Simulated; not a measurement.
The relaxed structure here is a generated cell of TaN: the first start was made by a random draw of sites in a space group, and the end was not matched to a known phase here, so it may be hypothetical. Known forms of TaN include space group No. 225.

One stationary structure of TaN. The numbers are results of r2SCAN (plane waves to 500 eV, PAW, scalar-relativistic), not measurements.

```
CELL_PARAMETERS angstrom
      5.39829     0.00000     0.00000
      0.00000     5.39829     0.00000
      0.00000     0.00000     3.53695
ATOMIC_POSITIONS crystal
  N  0.00000 0.00000 0.30414
  N  0.50000 0.50000 0.30414
  N  0.00000 0.00000 0.69586
  N  0.50000 0.50000 0.69586
  Ta 0.32004 0.17996 0.00000
  Ta 0.67996 0.82004 0.00000
  Ta 0.82004 0.32004 0.00000
  Ta 0.17996 0.67996 0.00000
```

### Question
Find the space group and the Wyckoff positions (tolerance 0.01 Å).

### Answer
Space group P4/mbm (No. 127); a = b = 5.3983 Å, c = 3.5370 Å, α = β = γ = 90.00°

| atom | site | symmetry | x | y | z |
|---|---|---|---|---|---|
| N | 4e | 4.. | 0.0000 | 0.0000 | 0.3041 |
| Ta | 4g | m.2m | 0.3200 | 0.1800 | 0.0000 |

### Question
Give the shortest distances between elements (the closest pairs, up to four, under 3.6 Å).

### Answer
N–N 1.39 Å; N–Ta 2.26 Å; Ta–Ta 2.75 Å.

```yaml
volume_per_atom: 12.88 Å³
density: 12.56 g/cm³
band_gap: no gap (metallic)
Density of states at the Fermi level: about 0.49 states/eV/atom (0.05 eV Fermi–Dirac broadening, 9×9×13 k-mesh)
```

The relaxed cell holds bonded N–N pairs (1.39 Å). No spin polarisation in the result.

The run could not lose the symmetry of its start; a randomly shaken copy of 8 atoms returns to this structure.
